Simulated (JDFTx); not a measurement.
An input for a modified build of JDFTx (YSi(110), linear PCM (GLSSA13), propylene carbonate, 1 M NaF; bohr, hartree) and the course of its log:

```
lattice \
  7.2445485577 0.0000000000 0.0000000000 \
  0.0000000000 10.7750873101 0.0000000000 \
  0.0000000000 0.0000000000 51.5895232023
coords-type Lattice
ion Si 0.2500000000 0.7314532368 -0.2022631149 0
ion Si 0.7500000000 0.2600467311 -0.0837400310 0
ion Si 0.2500000000 0.0006486596 -0.0617632200 0
ion Si 0.7500000000 0.5426336546 0.0617632200 0
ion Si 0.2500000000 0.2832355831 0.0837400310 0
ion Si 0.7500000000 0.8118290774 0.2022631149 0
ion Y 0.2500000000 0.2305740341 -0.1659653730 0
ion Y 0.7500000000 0.7475344321 -0.1250411290 0
ion Y 0.2500000000 0.5131609581 -0.0204621220 0
ion Y 0.7500000000 0.0301213561 0.0204621220 0
ion Y 0.2500000000 0.7957478821 0.1250411290 0
ion Y 0.7500000000 0.3127082801 0.1659653730 0
ion-species pseudo/si_pbe_v1.upf
ion-species pseudo/y_pbe_v1.4.upf
elec-cutoff 20 100
elec-ex-corr gga-PBE
coulomb-interaction Slab 001
coulomb-truncation-embed 0 0 0
kpoint-folding 6 4 1
elec-smearing Fermi 0.01
elec-n-bands 62
electronic-scf nIterations 100 energyDiffThreshold 1e-08
fluid LinearPCM
pcm-variant GLSSA13
fluid-solvent PC
fluid-cation Na+ 1
fluid-anion F- 1
fluid-minimize nIterations 400 knormThreshold 1e-12
wavefunction read vac.wfns
elec-initial-eigenvals vac.eigenvals
dump-name f1.$VAR
dump End State Ecomponents EigStats BandEigs Forces ElecDensity IonicPositions Fillings Kpoints Dtot FluidDebug BoundCharge FluidDensity
```

```
[one cycle in 5 is shown, and the last three; fluid-solver lines are left out]
	FillingsUpdate:  mu: -0.105711114  nElectrons: 90.000000
SCF: Cycle:  0   F: -255.176021361919481   dF: +3.920e-02   |Residual|: 8.496e-02   |deigs|: 3.052e-03
	FillingsUpdate:  mu: -0.075087453  nElectrons: 90.000000
SCF: Cycle:  5   F: -255.273101182161554   dF: +2.953e-03   |Residual|: 2.316e-02   |deigs|: 3.941e-04
	FillingsUpdate:  mu: -0.059791171  nElectrons: 90.000000
SCF: Cycle: 10   F: -255.298162913250621   dF: -5.724e-03   |Residual|: 1.168e-02   |deigs|: 2.373e-03
	FillingsUpdate:  mu: -0.057501249  nElectrons: 90.000000
SCF: Cycle: 15   F: -255.306562907270887   dF: +3.396e-04   |Residual|: 4.991e-03   |deigs|: 7.725e-04
	FillingsUpdate:  mu: -0.063261698  nElectrons: 90.000000
SCF: Cycle: 20   F: -255.308312132647956   dF: -5.658e-04   |Residual|: 3.757e-03   |deigs|: 1.980e-03
	FillingsUpdate:  mu: -0.067313442  nElectrons: 90.000000
SCF: Cycle: 25   F: -255.309626872593583   dF: -8.106e-05   |Residual|: 2.178e-03   |deigs|: 1.744e-03
	FillingsUpdate:  mu: -0.065253149  nElectrons: 90.000000
SCF: Cycle: 30   F: -255.309622310865763   dF: -5.964e-05   |Residual|: 1.544e-03   |deigs|: 5.332e-04
	FillingsUpdate:  mu: -0.067900842  nElectrons: 90.000000
SCF: Cycle: 35   F: -255.310106975386105   dF: +3.002e-05   |Residual|: 1.325e-03   |deigs|: 6.713e-04
	FillingsUpdate:  mu: -0.066817173  nElectrons: 90.000000
SCF: Cycle: 40   F: -255.309882358541955   dF: +2.367e-04   |Residual|: 2.800e-03   |deigs|: 1.489e-03
	FillingsUpdate:  mu: -0.066343924  nElectrons: 90.000000
SCF: Cycle: 45   F: -255.309809200821434   dF: +5.710e-05   |Residual|: 1.997e-03   |deigs|: 2.828e-04
	FillingsUpdate:  mu: -0.067675200  nElectrons: 90.000000
SCF: Cycle: 50   F: -255.309996337330659   dF: -1.320e-04   |Residual|: 1.025e-03   |deigs|: 1.195e-03
	FillingsUpdate:  mu: -0.066145923  nElectrons: 90.000000
SCF: Cycle: 55   F: -255.309769736410431   dF: +4.983e-05   |Residual|: 1.717e-03   |deigs|: 3.425e-04
	FillingsUpdate:  mu: -0.066659279  nElectrons: 90.000000
SCF: Cycle: 60   F: -255.309827375840655   dF: +3.301e-06   |Residual|: 1.825e-03   |deigs|: 1.380e-04
	FillingsUpdate:  mu: -0.068341042  nElectrons: 90.000000
SCF: Cycle: 65   F: -255.310164164177905   dF: -6.420e-05   |Residual|: 1.456e-03   |deigs|: 3.469e-04
	FillingsUpdate:  mu: -0.067119026  nElectrons: 90.000000
SCF: Cycle: 70   F: -255.309967606756800   dF: -3.382e-05   |Residual|: 1.455e-03   |deigs|: 1.356e-04
	FillingsUpdate:  mu: -0.066434983  nElectrons: 90.000000
SCF: Cycle: 75   F: -255.309675729765729   dF: +2.834e-04   |Residual|: 2.613e-03   |deigs|: 1.379e-03
	FillingsUpdate:  mu: -0.066873623  nElectrons: 90.000000
SCF: Cycle: 80   F: -255.309864433156292   dF: -4.511e-04   |Residual|: 7.433e-04   |deigs|: 2.808e-03
	FillingsUpdate:  mu: -0.068933378  nElectrons: 90.000000
SCF: Cycle: 85   F: -255.310241312647435   dF: -3.831e-05   |Residual|: 1.366e-03   |deigs|: 2.906e-04
	FillingsUpdate:  mu: -0.066448122  nElectrons: 90.000000
SCF: Cycle: 90   F: -255.309801922223699   dF: +3.376e-04   |Residual|: 2.762e-03   |deigs|: 2.067e-03
	FillingsUpdate:  mu: -0.068951080  nElectrons: 90.000000
SCF: Cycle: 95   F: -255.310176397031796   dF: -1.867e-04   |Residual|: 1.329e-03   |deigs|: 1.278e-03
	FillingsUpdate:  mu: -0.067864654  nElectrons: 90.000000
SCF: Cycle: 97   F: -255.310036501809492   dF: +2.999e-04   |Residual|: 2.298e-03   |deigs|: 2.489e-03
	FillingsUpdate:  mu: -0.067820668  nElectrons: 90.000000
SCF: Cycle: 98   F: -255.309994347806310   dF: +4.215e-05   |Residual|: 1.871e-03   |deigs|: 1.356e-04
	FillingsUpdate:  mu: -0.067452430  nElectrons: 90.000000
SCF: Cycle: 99   F: -255.309933491212064   dF: +6.086e-05   |Residual|: 1.888e-03   |deigs|: 4.094e-04
SCF: None of the convergence criteria satisfied after 100 iterations.
IonicMinimize: Iter:   0  F: -255.309933491212064  |grad|_K:  0.000e+00
IonicMinimize: Converged (|grad|_K<1.000000e-04).
```

This run gave no converged result. The electronic loop ended without meeting its threshold, so the last energy, levels and forces aren't results.
